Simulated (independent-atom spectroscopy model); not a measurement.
Calculated for a thin film: kinematic factor at the mean atomic weight, Rutherford cross section in the laboratory frame with L'Ecuyer screening, area = atoms × cross section. Energy loss, isotope splitting and nuclear resonances are left out, resolution is ideal, and atoms about as light as the ion give no peak. Conditions: 2 MeV ⁴He ions, scattering angle 170°.

Question: Which composition gives this spectrum?

```
energy (keV)  relative intensity
         147                0.52
         725                29.1
        1504                86.2
        1525               100.0
```

In this model the signal per atom, relative to the largest, is 0.00523 for the peak at 147, 0.0728 for the peak at 725, 0.862 for the peak at 1504, 1.00 for the peak at 1525.

A. LiFeNiO₄
B. Li₃Fe₃NiO₈
C. Li₃FeNi₄O₈
D. Li₂FeNiO₄

Answer: A. Assignments: 147 Li, 725 O, 1504 Fe, 1525 Ni. Intensity over signal per atom gives Li 0.52/0.00523 ≈ 100, O 29.1/0.0728 ≈ 400, Fe 86.2/0.862 ≈ 100, Ni 100.0/1.00 ≈ 100, in the ratio 1 : 4 : 1 : 1.
